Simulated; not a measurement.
# Is this Pd₃Pt stable against decomposition?

Theory: DFT PBE, scalar-relativistic, plane waves, PAW. Settings: cutoff 420 eV, Γ-centred meshes spaced at most about 0.3 Å⁻¹, and about 0.25 Å⁻¹ or finer for metals (2π included), Gaussian smearing. No spin polarisation.

Formation energies are uncorrected and refer to the elements' standard structures at the same level.

These are static total energies at zero pressure. These runs have no spin–orbit coupling, which can matter for Pt.

The competitors are the elements and 2 reference phases of this chemical system (from databases or known types: PdPt, PdPt3), relaxed at the same level; other known phases may be missing.

The candidate was reached from: Nb3Ge type (Pm-3n).

```xyz
8
Lattice="5.0174 0.0000 0.0000 0.0000 5.0174 0.0000 0.0000 0.0000 5.0174" Properties=species:S:1:pos:R:3 pbc="T T T"
Pd    1.2544    0.0000    2.5087
Pd    3.7631    0.0000    2.5087
Pd    0.0000    2.5087    1.2544
Pd    0.0000    2.5087    3.7631
Pd    2.5087    3.7631    0.0000
Pd    2.5087    1.2544    0.0000
Pt    0.0000    0.0000    0.0000
Pt    2.5087    2.5087    2.5087
```

The lowest competing mixture at this composition:

```tsv
phase	space group	source	share of atoms	ΔE_f (eV/atom)
Pd	-	element	0.5000	-0.0003
PdPt	R-3m (No. 166)	Materials Project	0.5000	-0.034
```

The lowest database cell of Pd (-0.0003) lies slightly below the reference, hence the non-zero entry.

Task: What are the hull's energy here, the candidate's formation energy and its margin?

Result: The hull lies at -0.017 eV/atom, the weighted sum of the last column. The candidate has 0.118 eV/atom, which is 135 meV/atom above it. The candidate matches no cell in the subsets of the Crystallography Open Database and the Materials Project at hand. It is metastable at best. Whether it is a true minimum wasn't tested by phonons. It has the A15 type.
